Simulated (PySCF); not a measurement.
C4H4Cl2 (SMILES ClC1=C(Cl)CC1): values from several kinds of calculation

**Molecular properties.** Dipole moment: 2.03 D (PBE/def2-TZVP, PySCF) [1]. Dipole moment: 2.13 D (PBE0/def2-TZVP, PySCF) [1]. Highest occupied level: -5.82 eV (PBE/def2-TZVP, PySCF) [1]. Highest occupied level: -6.96 eV (PBE0/def2-TZVP, PySCF) [1]. Mean static polarisability: 72.8 bohr³ (PBE/def2-TZVP, PySCF) [1]. Mean static polarisability: 70.6 bohr³ (PBE0/def2-TZVP, PySCF) [1]. Orbital gap: 4.73 eV (PBE/def2-TZVP, PySCF) [1]. Orbital gap: 6.82 eV (PBE0/def2-TZVP, PySCF) [1].

[1] gas phase, geometry B3LYP-D3(BJ)/def2-SVP.

Each value carries the errors of the level beside it; levels differ from row to row.
